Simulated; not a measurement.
SrVO3 (cubic perovskite, Pm-3m) at seven volumes, r²SCAN in a plane-wave PAW code, scaled uniformly. One row is withheld.

| V (Å³/atom) | P (GPa) |
|---|---|
| 10.309 | ? |
| 10.649 | 13.93 |
| 10.989 | 6.45 |
| 11.329 | 0.02 |
| 11.668 | -5.44 |
| 12.008 | -10.08 |
| 12.348 | -14.02 |

Question: Fit the shown pressures with a third-order Birch–Murnaghan curve. What pressure does that curve give at the withheld row's volume, if the electronic and magnetic state stays the same?

Answer: P = (3/2)B₀(x^(7/2) − x^(5/2))[1 + (3/4)(B′ − 4)(x − 1)] with x = (V₀/V)^(2/3). Least squares on the six rows gives V₀ = 11.330 Å³/atom, B₀ = 197 GPa, B′ = 4.35. At V = 10.309, x = 1.0650 and P = 22.86 GPa. The run itself gave 20.53 GPa, well below the smooth curve that the other six rows follow. Such a break suggests that the most compressed cell ended in a different magnetic or electronic state, which a fit to the other rows can't foresee.

The magnetic orders were compared in a slightly tetragonal cell (P4/mmm), while the seven volumes are of the cubic one. All seven volumes were started ferromagnetic, which the most compressed cell may not have kept. That order was chosen from 5 collinear starts compared on coarse meshes (ties went to the first, and starts can fall back to one state), not a proven ground state. Real SrVO3 is a paramagnetic metal. Other orbital occupations within this spin state were not tried. No Hubbard U is applied.

Potentials: the later of the program's two PAW sets.
